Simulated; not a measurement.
Given:

ScNiN2:
```cif
data_N2NiSc
_chemical_formula_sum 'Sc1 Ni1 N2'
_space_group_name_H-M_alt 'P 1'
_space_group_IT_number 1
_cell_length_a 5.83812
_cell_length_b 5.83812
_cell_length_c 5.83812
_cell_angle_alpha 32.688
_cell_angle_beta 32.688
_cell_angle_gamma 32.688
loop_
_space_group_symop_operation_xyz
  'x, y, z'
loop_
_atom_site_label
_atom_site_type_symbol
_atom_site_fract_x
_atom_site_fract_y
_atom_site_fract_z
_atom_site_occupancy
Sc1 Sc 0.50000 0.50000 0.50000 1
Ni1 Ni 0.00000 0.00000 0.00000 1
N1 N 0.89689 0.89689 0.89689 1
N2 N 0.10311 0.10311 0.10311 1
```
The run is spin-polarised; directions of the spins, atom by atom: 0 ↑ ↑ ↑.

This is the PBEsol-relaxed structure.

Task: All from PBEsol in a plane-wave PAW code, unless another level is named. Estimate the electronic character.

Result: metallic (no gap).

Task: Next, the density of states at the Fermi level?

Result: 0.99 states/eV per atom (mean over ±0.08 eV).

Task: Next, the formation energy from the elements (no fitted shifts)?

Result: -0.27 eV/atom.

Space group R-3m. The start of the workflow was typed in or built on a structure type; neither database checked (COD, Materials Project) lists it. Its standing as an ambient phase is unchecked. Symmetry was held in the PBEsol relaxation; its stability against distortions is not shown here. Spin order of the final state: ferromagnetic, the only order run, not a proven ground state. No Hubbard U is applied. The references are the lowest solids computed at this level, not always the standard phases (solids in place of the gases).

Potentials: the earlier of the program's two PAW sets. The files were generated under PBE; for other functionals the program regenerates the frozen cores, and for LDA and PBEsol the local potential too.
